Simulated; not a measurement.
Bi$_{2}$Pt in space group Pa-3 (No. 205; Bi on 8c, Pt on 4a) at seven volumes, DFT-PBEsol with PAW potentials, the cubic cell held fixed and only the atoms relaxed at each. One row is withheld.

```
V (Å³/atom)  P (GPa)
-----------  -------
23.024         11.43
23.783          6.91
24.542             ?
25.301          0.00
26.060         -2.61
26.819         -4.77
27.578         -6.58
```

Question: Fit the shown pressures and predict the withheld one.

Answer: Third-order Birch–Murnaghan: P = (3/2)B₀(x^(7/2) − x^(5/2))[1 + (3/4)(B′ − 4)(x − 1)] with x = (V₀/V)^(2/3). Least squares on the six rows gives V₀ = 25.302 Å³/atom, B₀ = 95.17 GPa, B′ = 5.12. At V = 24.542, x = 1.0205 and P = 3.14 GPa. The run itself gave 3.14 GPa.

The first step of the workflow began from a Materials Project structure, measured or hypothetical; the Crystallography Open Database files this formula in space group No. 205, but the cells were not matched. Its standing as an ambient phase is unchecked. Symmetry was held in the PBEsol relaxation; whether a distortion lowers the energy is not shown. The run is not spin-polarised. Spin–orbit coupling is left out wherever it is not named.

Potentials: the later of the program's two PAW sets.
